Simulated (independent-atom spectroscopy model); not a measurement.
**YbGe₂Ru₂: calculated X-ray and electron spectroscopy data**

Density 10.02 g/cm³ (from a cell in the Crystallography Open Database); formula mass 520 g/mol; mass fractions Yb 33.3 %, Ge 27.9 %, Ru 38.8 %.

**Electron-excited X-ray lines.** Simulated for a thin foil from relativistic binary-encounter-Bethe cross sections with tabulated yields, Coster-Kronig feeding and branching; no absorption or detector response. Only a fixed set of main lines is modelled (Kα, Kβ; from Sc Lℓ, Lη, Lα, Lβ1-4,6,15, Lγ1-3; from Gd Mα and Mβ, which are rough), and Siegbahn partners within 80 eV are merged at their weighted mean. Lines under 0.5 % are left out.

Conditions: 100 keV beam, spectrum up to 20 keV.

| energy (keV) | assignment | relative intensity |
| --- | --- | --- |
| 1.037 | Ge Lℓ | 4.7 |
| 1.068 | Ge Lη | 1.8 |
| 1.188 | Ge Lα1,2 | 96.8 |
| 1.219 | Ge Lβ1 | 40.9 |
| 1.291 | Ge Lβ3,4 | 5.3 |
| 1.522 | Yb Mα1,2 | 79.2 |
| 1.570 | Yb Mβ | 20.5 |
| 2.253 | Ru Lℓ | 3.8 |
| 2.382 | Ru Lη | 1.1 |
| 2.558 | Ru Lα1,2 | 100.0 |
| 2.683 | Ru Lβ1 | 36.1 |
| 2.755 | Ru Lβ3,4 | 8.2 |
| 2.763 | Ru Lβ6 | 0.68 |
| 2.836 | Ru Lβ2,15 | 5.5 |
| 2.965 | Ru Lγ1 | 2.0 |
| 3.181 | Ru Lγ2,3 | 1.4 |
| 6.545 | Yb Lℓ | 1.9 |
| 7.411 | Yb Lα1,2 | 41.8 |
| 8.313 | Yb Lβ4 | 3.4 |
| 8.402 | Yb Lβ1 | 17.3 |
| 8.537 | Yb Lβ3 | 4.4 |
| 8.757 | Yb Lβ2,15 | 7.1 |
| 9.780 | Yb Lγ1 | 3.1 |
| 9.876 | Ge Kα1,2 | 69.0 |
| 10.121 | Yb Lγ2,3 | 1.9 |
| 10.980 | Ge Kβ1,3 | 9.9 |
| 19.150 | Ru Kα2 | 10.3 |
| 19.279 | Ru Kα1 | 19.5 |

**X-ray optical constants.** Calculated from Henke scattering factors for independent atoms, n = 1 − δ + iβ; rough below about 100 eV and near edges. The attenuation length counts photoabsorption alone, and no critical angle is given where β exceeds 0.3 δ.

```tsv
hν (eV)	δ	β	attenuation length (μm)	critical angle (°)
81.6	6.132e-02	4.563e-02	0.0265	–
91.84	4.640e-02	3.288e-02	0.0327	–
104	3.434e-02	2.670e-02	0.0355	–
524.9	3.849e-03	2.441e-03	0.0770	–
1486.7	5.534e-04	1.974e-04	0.336	–
12398.4	1.125e-05	1.026e-06	7.76	0.272
14100	8.800e-06	6.437e-07	10.9	0.240
```

The total electron density is 2.57 per Å³.

**X-ray fluorescence.** Calculated with the Sherman equation for a thick sample under monochromatic light: primary fluorescence only, ideal detector. Only a fixed set of main lines is modelled (Kα, Kβ; from Sc Lℓ, Lη, Lα, Lβ1-4,6,15, Lγ1-3; from Gd Mα and Mβ, which are rough), and Siegbahn partners within 80 eV are merged at their weighted mean. Lines under 1 keV or 0.3 % are left out.

Conditions: 17.479 keV photons, incidence 45°, take-off 45° from the surface.

```
energy (keV)  assignment  relative intensity  depth (μm)
       1.522    Yb Mα1,2                0.30        0.25
       6.545       Yb Lℓ                0.79         2.5
       7.411    Yb Lα1,2                23.1         3.2
       7.580       Yb Lη                0.39         3.4
       8.313      Yb Lβ4                 3.2         4.0
       8.402      Yb Lβ1                17.8         4.1
       8.456      Yb Lβ6                0.31         4.2
       8.537      Yb Lβ3                 4.5         4.2
       8.757   Yb Lβ2,15                 5.4         4.4
       9.780      Yb Lγ1                 3.1         4.0
       9.876    Ge Kα1,2               100.0         4.0
      10.121    Yb Lγ2,3                 1.7         3.6
      10.980    Ge Kβ1,3                14.1         4.0
      11.101      Ge Kβ2                0.31         4.1
```

The depth is the 1/e sampling depth of each line in this geometry.
